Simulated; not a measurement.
A starting guess for CaF2:

```yaml
crystal:
  lattice:
    - [0.00000, 2.73155, 2.73155]
    - [2.73155, 0.00000, 2.73155]
    - [2.73155, 2.73155, 0.00000]
  atoms:
    - { symbol: Ca, position: [0.00000, 0.00000, 0.00000] }
    - { symbol: F, position: [0.25000, 0.25000, 0.25000] }
    - { symbol: F, position: [0.75000, 0.75000, 0.75000] }
```

### Question
What pressure does DFT-PBEsol with PAW potentials find here?

### Answer
-1.9 GPa.

### Question
Cell and atoms are relaxed under the start's symmetry. What changes?

### Answer
The volume shrinks by 2.3 % and the energy changes by -2 meV/atom; space group Fm-3m. Structure at the end of this first relaxation, on an 8×8×8 k-mesh:
```yaml
crystal:
  lattice:
    - [0.00000, 2.71038, 2.71038]
    - [2.71038, 0.00000, 2.71038]
    - [2.71038, 2.71038, 0.00000]
  atoms:
    - { symbol: Ca, position: [0.00000, 0.00000, 0.00000] }
    - { symbol: F, position: [0.25000, 0.25000, 0.25000] }
    - { symbol: F, position: [0.75000, 0.75000, 0.75000] }
```

The PBEsol relaxation kept the symmetry of its start.

Potentials: the later of the program's two PAW sets.
